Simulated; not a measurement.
## Sr5Ti2N6 — quadrupolar parameters

The cell is a Materials Project structure (computed, not necessarily an observed phase), taken as it stands.

Space group C2/c (No. 15); a = 10.6054, b = 6.8529, c = 13.5960 Å, β = 102.01°.

```csv
site,Wyckoff,site symmetry,x,y,z
Sr1,8f,1,0.5391,0.2375,0.0016
Sr5,8f,1,0.1560,0.8787,0.7219
Sr9,4e,2,0.5000,0.8559,0.7500
Ti,8f,1,0.7759,0.1085,0.5712
N15,8f,1,0.9445,0.0137,0.6238
N19,8f,1,0.6476,0.0247,0.6439
N23,8f,1,0.2885,0.8940,0.5744
```

One atom of each set is listed; the run and its k-mesh use a cell of 26 atoms with edges of 6.31, 6.31, 13.60 Å.

All values are calculated (DFT, LDA, plane waves and PAW, scalar-relativistic, 420 eV cutoff, Γ-centred 5×5×2 k-points, Fermi–Dirac smearing 0.02 eV), not measured.

V_zz is the principal component of the electric field gradient with the largest magnitude, η = (V_xx − V_yy)/V_zz and C_Q = eQV_zz/h. ν_Q = 3|C_Q|/[2I(2I − 1)].

⁸⁷Sr: I = 9/2, Q = 305.0 mb; 47Ti: I = 5/2, Q = 302.0 mb; ¹⁴N: I = 1, Q = 20.44 mb. Q values from Pyykkö, Mol. Phys. 116, 1328 (2018).

Problem. Which values are expected at the nuclei?

Solution. 

| site | atoms | first shell | C_Q (MHz) | η | ν_Q (MHz) |
| --- | --- | --- | --- | --- | --- |
| Sr1 | 4 | 4 N at 2.58–2.89 Å; also 2 N at 3.15–3.28 Å | -54.2 | 0.89 | 2.26 |
| Sr5 | 4 | 5 N at 2.53–2.71 Å | 81.2 | 0.48 | 3.38 |
| Sr9 | 2 | 6 N at 2.61–2.93 Å | -34.5 | 0.00 | 1.44 |
| Ti | 4 | 4 N at 1.90–1.96 Å | 48.8 | 0.31 | 7.32 |
| N15 | 4 | 1 Ti at 1.90 Å; also 5 Sr at 2.53–2.89 Å | -1.46 | 0.56 | 2.18 |
| N19 | 4 | 1 Ti at 1.93 Å; also 5 Sr at 2.61–2.89 Å | -1.30 | 0.34 | 1.96 |
| N23 | 4 | 2 Ti at 1.96 Å, angle 88°; also 4 Sr at 2.68–3.28 Å | -0.747 | 0.98 | 1.12 |

At N15 and N19 V_zz points along its bond to Ti (within 6°) in each case.

At this cell the LDA pressure is -5 GPa, so with LDA the cell would shrink if it were relaxed. The largest force is 0.6 eV/Å, so the atoms aren't at the calculated equilibrium and relaxing them would move these values. Without spin–orbit coupling (the program notes it for Sr) the gradients can shift by some per cent, and by up to a factor of two, as the program warns. Where η is near 1 the sign of V_zz means little.

Run time: the run behind this (26 atoms in its input) took 71 s on 2 threads of Arm Neoverse V1, with a peak memory of 1.5 GiB. Command: `dft run input.yaml --threads 2 --pin off --max-ram 5120MiB --backend cpu --events-out ev --progress --plain --runs-dir out`. The host was shared with other jobs. The program was a development build.
